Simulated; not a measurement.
## TlSn: pressure against volume

TlSn, P4/mmm, a = 3.309 Å, c = 5.014 Å. The structure is a COD entry; whether it is the stable form wasn't checked. The program: PBEsol, PAW, 420 eV, Γ-centred 12×12×10 mesh on 2 atoms, Gaussian smearing 0.10 eV; no spin polarisation. Shape and atoms are relaxed at each volume; pressure is positive in compression.

```tsv
V (Å³/atom)	P (GPa)
24.151	8.27
24.975	5.60
25.798	3.39
26.621	1.54
27.445	0.01
28.268	?
29.091	-2.29
30.189	-3.40
```

Task: Take V0 = 27.445 Å³/atom, count pressures from its P0 = 0.01 GPa, fit the third-order Birch–Murnaghan form to the other rows, and predict the missing pressure.

Result: With the Eulerian strain f = ½[(V0/V)^(2/3) − 1] and y = (P − P0)/[3f(1 + 2f)^(5/2)], the form is the line y = B0 + 1.5 B0 (B0′ − 4) f. Rows (f, y): 0.04449, 50.0; 0.03245, 49.1; 0.02106, 48.3; 0.01027, 47.2; -0.01904, 44.4; -0.03078, 43.3. Means f = 0.009742, y = 47.050; Σ(Δf)² = 0.004322, ΣΔfΔy = 0.3915; the slope is their ratio. y = 46.17 + 90.59 f GPa, so B0 = 46.2 GPa and B0′ = 4 + 2 × (90.59)/(3 × 46.17) = 5.31. At V = 28.268, f = -0.00975, y = 45.29 and P = -1.25 GPa. The run gave -1.25 GPa, the same to the digits shown.

Spin–orbit coupling is left out, which can shift energies with elements as heavy as these.

Wall times with 2 atoms in the input, where recorded: PBEsol fixed-volume relaxation (7 runs), 15 to 21 s each; PBEsol cell relaxation, 94 s. They ran on one thread of Arm Neoverse V1 or Arm Neoverse V2. The times give a sense of scale, and aren't a controlled comparison. The hosts were shared, so the times are rough. The program was a development build.
